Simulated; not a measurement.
InP:
```
InP
1.0
    4.13899     0.00000     0.00000
   -2.06950     3.58447     0.00000
    0.00000     0.00000     9.35163
In P
3 3
Direct
  0.50055   0.00000   0.66667
  0.00000   0.50055   0.33333
  0.49945   0.49945   0.00000
  0.50029   0.00000   0.16667
  0.00000   0.50029   0.83333
  0.49971   0.49971   0.50000
```

Relaxed with r²SCAN.

Give charges and volumes of the independent atoms from Bader basins, DFT-r²SCAN with PAW potentials.



```tsv
atom	Bader charge (e)	Bader volume (Å³)
In1	+0.96	19.8
P4	-0.96	26.4
```

Space group P3_221, very nearly P6_222. The start of the workflow was typed in or built on a structure type; neither database checked (COD, Materials Project) lists it. It is not the phase usual at ambient conditions (space group No. 216). Symmetry was held in the r²SCAN relaxation; its stability against distortions is not shown here.

Potentials: the earlier of the program's two PAW sets. The files were generated under PBE; for other functionals the program regenerates the frozen cores, and for LDA and PBEsol the local potential too.
